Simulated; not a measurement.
## AcSi2 in the MoSi2-type structure

Level of theory: DFT, PBEsol, scalar-relativistic, no spin polarisation; plane waves to 600 eV with PAW datasets, 12×12×12 k-mesh, Gaussian smearing of 0.05 eV. The datasets are the program's generated set soft_2.

```
CELL_PARAMETERS angstrom
-1.74628 1.74628 5.45205
1.74628 -1.74628 5.45205
1.74628 1.74628 -5.45205
ATOMIC_POSITIONS crystal
Ac 0.00000 0.00000 0.00000
Si 0.28895 0.28895 0.00000
Si 0.71105 0.71105 0.00000
```

The structure was built from a prototype; whether the compound forms in it isn't claimed.

Cell and atoms are those of this level's equilibrium.

Path: Γ–X–P–N–Γ–M–S | S0–Γ | X–R | G–M, with Γ = (0.000, 0.000, 0.000), X = (0.000, 0.000, 0.500), P = (0.250, 0.250, 0.250), N = (0.000, 0.500, 0.000), M = (0.500, 0.500, -0.500), S = (0.276, 0.724, -0.276), S0 = (-0.276, 0.276, 0.276), R = (-0.051, 0.051, 0.500), G = (0.500, 0.500, -0.051) in reciprocal vectors of the calculation's cell.

Bands as a text map, energy in eV from the Fermi level (dashes), each leg drawn with the same width:
```
  3.71 |  ***     *  ***  *******      **  *   * **** **             *      *
  3.43 | *  **   *  *   **  *    **      **   ***       **         **    *   
  3.14 |   *  ***  *     **    *  *     ****** * *    *  *  *********  *   **
  2.86 |  * **   **          ** *       *   ***** **   *       **      * *** 
  2.57 | *    ***             *  *     * *       *  **  *   ***              
  2.29 |    ***                *   *  *      *  *******   *                  
  2.00 |* *  * **        *  * **    **            **  *    ****         * *  
  1.71 |         *        *  *  *         * *  *     * *       ***      *  * 
  1.43 | * *      *        *     **        *        *   **        ***   *   *
  1.14 |*  *       *    *   **     **               *     **             *   
  0.86 |                  *** *      *        *   ** *               * * *   
  0.57 |    * *     *  * *            *    **    *                    * ** **
  0.29 |  *          * **  *   ***     *  *     *     * *                    
  0.00 |-------**-----*-----------*-----**---*----**---*----*********--*--*--
 -0.29 | *       ** **      *****             ****  *  * *           * * **  
 -0.57 |*          *      **     * *****    ****     **   **          * *  * 
 -0.86 |       **** ***           *     *******         *   ********** *    *
 -1.14 |**   *         * *         *****       *      *  ***               * 
 -1.43 |  **  *           * *****  *    ****              *                **
 -1.71 | *  **          *        *          *   *    * * *                *  
 -2.00 |  *                *      *    *         *      *             *      
 -2.29 |    * *      *** *            *           *******                **  
 -2.57 |  *       ***    **      **          *      *                        
 -2.86 | *     ***        **    *  * *            **     *  ***********      
 -3.14 |*    *              ****    *                     **           ***   
 -3.43 |   *             *                                              *    
 -3.71 |*               *          **         *  *        **         * *     
 -4.00 | *    *                      *          *        *                   
        Γ      X      P      N      Γ      M      SS       ΓX      RG       M
```

By these bands, is it a metal or an insulator, and if it has a gap, where are the band edges on this path?

A metal: bands cross the Fermi level.

The calculation's cell holds 29 valence electrons, an odd number. Without magnetic order each band takes two, so one stays part-filled and the crystal must be a metal.

These numbers lack spin–orbit coupling. Spin polarisation wasn't tried.

Run time: a run of the PBEsol single point behind this (3 atoms in its input) took 48 s (wall time) on 4 threads (processor not recorded). The program was a development build.
